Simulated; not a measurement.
LaFeAsO in space group P4/nmm (No. 129; La on 2c, Fe on 2b, As on 2c, O on 2a) at seven volumes, PBEsol in a plane-wave PAW code, shape and atoms relaxed at each. One row is withheld.

| V (Å³/atom) | P (GPa) |
|---|---|
| 15.167 | ? |
| 15.667 | 7.20 |
| 16.168 | 3.30 |
| 16.668 | 0.00 |
| 17.168 | -2.79 |
| 17.668 | -5.13 |
| 18.168 | -7.09 |

Problem. Fit the shown pressures and predict the withheld one.

Solution. Third-order Birch–Murnaghan: P = (3/2)B₀(x^(7/2) − x^(5/2))[1 + (3/4)(B′ − 4)(x − 1)] with x = (V₀/V)^(2/3). Least squares on the six rows gives V₀ = 16.667 Å³/atom, B₀ = 100.7 GPa, B′ = 4.68. At V = 15.167, x = 1.0649 and P = 11.85 GPa. The run itself gave 11.76 GPa.

The first step of the workflow began from a Materials Project structure, measured or hypothetical; the Crystallography Open Database files this formula in space group No. 129, but the cells were not matched. Whether it is the stable phase at ambient conditions was not checked. The PBEsol relaxation kept the symmetry of its start; whether a distortion lowers the energy is not shown. The workflow began spin-polarised and lost its moments, so the pressures and the fit are for non-magnetic LaFeAsO. The stripe antiferromagnetic order of its low-temperature ground state does not fit in this cell of two Fe atoms and was not tried; it would change the volume and the stiffness. No Hubbard U is applied. Scalar-relativistic: spin–orbit coupling is off unless named, which matters more the heavier the elements.

Potentials: the later of the program's two PAW sets.
